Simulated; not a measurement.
Data sheet: CdNi$_{3}$N (DFT)

CdNi$_{3}$N:
```cif
data_CdNNi3
_chemical_formula_sum 'Cd1 Ni3 N1'
_space_group_name_H-M_alt 'Pm-3m'
_space_group_IT_number 221
_space_group_name_Hall '-P 4 2 3'
_cell_length_a 3.85653
_cell_length_b 3.85653
_cell_length_c 3.85653
_cell_angle_alpha 90.000
_cell_angle_beta 90.000
_cell_angle_gamma 90.000
loop_
_atom_site_label
_atom_site_type_symbol
_atom_site_symmetry_multiplicity
_atom_site_Wyckoff_symbol
_atom_site_fract_x
_atom_site_fract_y
_atom_site_fract_z
_atom_site_occupancy
Cd1 Cd 1 a 0.00000 0.00000 0.00000 1
Ni1 Ni 3 c 0.00000 0.50000 0.50000 1
N1 N 1 b 0.50000 0.50000 0.50000 1
```

Space group Pm-3m (No. 221), anti-perovskite; conventional cell a = 3.857 Å, b = 3.857 Å, c = 3.857 Å, α = 90.00°, β = 90.00°, γ = 90.00°.

Method: plane-wave PAW PBE. Structure relaxed to zero pressure with the same functional. Other levels are named where they apply.

### Cell and energy

- Volume per atom: 11.47 Å³
- Density: 8.76 g/cm³
- Formation energy from the elements (no fitted shifts): -0.052 eV/atom

### Electronic structure

* **Electronic character**: metallic (no gap)
* **Density of states at the Fermi level**: 0.55 states/eV per atom (mean over ±0.08 eV)

The first step of the workflow began from a Materials Project structure, measured or hypothetical; the Crystallography Open Database files this formula in space group No. 221, but the cells were not matched. Whether it is the stable phase at ambient conditions was not checked. The cell was relaxed with PBE under the symmetry of its start; whether a distortion lowers the energy is not shown. The run is not spin-polarised. With an odd number of electrons in the cell and no spin polarisation, the count alone makes it a metal. The references are the lowest solids computed at this level, not always the standard phases (solids in place of the gases). Scalar-relativistic: spin–orbit coupling is off unless named, which matters more the heavier the elements.

Potentials: the earlier of the program's two PAW sets.
